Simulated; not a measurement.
From Sn2O to Pb2O

All numbers below come from DFT PBE, scalar-relativistic, plane waves, PAW. Settings: cutoff 420 eV, Γ-centred meshes spaced at most about 0.3 Å⁻¹, and about 0.25 Å⁻¹ or finer for metals (2π included), Gaussian smearing. No spin polarisation.

The zero of energy is the elements' standard structures at the same level (O₂ as a molecule); no fitted shifts are applied. The references include grey tin.

Sn2O in the cuprite type (Pn-3m (No. 224); invented) has a = 5.204 Å, 23.49 Å³/atom, shortest distance 2.25 Å (Sn–O), formation energy -0.45 eV/atom, no gap on its mesh:

```cif
data_structure
_symmetry_space_group_name_H-M 'Pn-3m:1'
_symmetry_Int_Tables_number 224
_cell_length_a 5.2039
_cell_length_b 5.2039
_cell_length_c 5.2039
_cell_angle_alpha 90.000
_cell_angle_beta 90.000
_cell_angle_gamma 90.000
_cell_volume 140.92
loop_
_atom_site_label
_atom_site_type_symbol
_atom_site_symmetry_multiplicity
_atom_site_Wyckoff_symbol
_atom_site_fract_x
_atom_site_fract_y
_atom_site_fract_z
_atom_site_occupancy
Sn1 Sn 4 b 0.25000 0.25000 0.25000 1
O1 O 2 a 0.00000 0.00000 0.00000 1
```

Task: The element Pb takes the place of Sn, and the cell is relaxed in the same type. What changes?

Result: Pb2O (COD) has a = 5.476 Å, 27.36 Å³/atom, shortest distance 2.37 Å (Pb–O), formation energy -0.39 eV/atom, no gap on its mesh. The volume per atom changes by +16.5 % and the formation energy by +0.07 eV/atom (from unrounded values). The covalent radius goes from 1.39 Å (Sn) to 1.46 Å (Pb), a change of +0.07 Å, and the nearest contact of that site goes from 2.25 Å (Sn–O) to 2.37 Å (Pb–O); the electronegativity goes from 1.96 to 2.33. The lowest form of Sn2O computed here is another, P4/nmm (invented), 247 meV/atom lower. That form is held by weak contacts, which a level without dispersion describes poorly. The lowest form of Pb2O computed here is another, Pmmn (invented), 134 meV/atom lower, though this level may misplace such a cell. That form is held by weak contacts, which a level without dispersion describes poorly. The form on record in the Crystallography Open Database, in Pn-3m, lies 134 meV/atom above it.

```yaml
crystal:
  lattice:
    - [5.47579, 0.00000, 0.00000]
    - [0.00000, 5.47579, 0.00000]
    - [0.00000, 0.00000, 5.47579]
  atoms:
    - { symbol: Pb, position: [0.25000, 0.25000, 0.25000] }
    - { symbol: Pb, position: [0.75000, 0.75000, 0.25000] }
    - { symbol: Pb, position: [0.25000, 0.75000, 0.75000] }
    - { symbol: Pb, position: [0.75000, 0.25000, 0.75000] }
    - { symbol: O, position: [0.00000, 0.00000, 0.00000] }
    - { symbol: O, position: [0.50000, 0.50000, 0.50000] }
```

Spin–orbit coupling, which can matter for Pb, is left out. A cell with a lower form of its own composition isn't stable at this level. Some types were kept out of the candidates beforehand, so the set may lack a known form.
